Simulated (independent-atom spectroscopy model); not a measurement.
Simulated ion backscattering from a thin film (Rutherford cross sections with L'Ecuyer screening, mean atomic weights, no energy loss or resonances); ideal resolution, and atoms about as light as the ion give no peak. Conditions: 0.3 MeV ¹H ions, scattering angle 160°.

Q: Which composition gives this spectrum?

| energy (keV) | relative intensity |
| --- | --- |
| 244.2 | 39.0 |
| 279.4 | 100.0 |

In this model the signal per atom, relative to the largest, is 0.130 for the peak at 244.2, 1.00 for the peak at 279.4.

A. Mn₂F
B. MnF₄
C. Mn₇F₁₆
D. MnF₃

A: D. Assignments: 244.2 F, 279.4 Mn. Intensity over signal per atom gives F 39.0/0.130 ≈ 300, Mn 100.0/1.00 ≈ 100, in the ratio 3 : 1.
